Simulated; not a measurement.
Given:

AlN:
```
CELL_PARAMETERS angstrom
      2.59357     0.00000     0.00000
      0.00000     2.59357     0.00000
      0.00000     0.00000     2.59357
ATOMIC_POSITIONS crystal
  Al 0.00000 0.00000 0.00000
  N  0.50000 0.50000 0.50000
```

This is the PBEsol-relaxed structure.

Task: All from DFT-PBEsol with PAW potentials, unless another level is named. Give the electronic character.

Result: metallic (no gap).

Task: And the density of states at the Fermi level?

Result: 0.25 states/eV per atom (mean over ±0.08 eV).

Task: What about the formation energy from the elements (no fitted shifts)?

Result: 19 kJ/mol of atoms.

Space group Pm-3m (CsCl type). A made-up cell: these elements were put on the sites of a structure type; neither database checked (COD, Materials Project) lists it. It is not the phase usual at ambient conditions (space group No. 186, 216). The PBEsol relaxation kept the symmetry of its start. At this level the phase is mechanically unstable. The references are the lowest solids computed at this level, not always the standard phases (solids in place of the gases).

Potentials: the later of the program's two PAW sets.
